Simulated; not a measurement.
BeS (rock salt, space group No. 225) at seven volumes, the unnamed program at the HSE06 level (PAW), scaled uniformly. One row is withheld.

```csv
V (Å³/atom),P (GPa)
11.130,?
11.497,8.04
11.864,3.73
12.231,0.01
12.598,-3.22
12.965,-6.02
13.332,-8.44
```

**Question.** Fit the shown pressures and predict the withheld one.

**Answer.** P = (3/2)B₀(x^(7/2) − x^(5/2))[1 + (3/4)(B′ − 4)(x − 1)] with x = (V₀/V)^(2/3). Least squares on the six rows gives V₀ = 12.232 Å³/atom, B₀ = 115 GPa, B′ = 3.79. At V = 11.130, x = 1.0650 and P = 12.98 GPa. The run itself gave 13.01 GPa.

Space group Fm-3m (rock salt). The cell is a constructed one: a structure type filled with these elements; neither database checked (COD, Materials Project) lists it. COD files the formula under space group No. 216, so this cell is another polymorph or a model. Whether it is the stable phase at ambient conditions was not checked. Symmetry was held in the HSE06 relaxation; whether a distortion lowers the energy is not shown.

Potentials: the later of the program's two PAW sets.
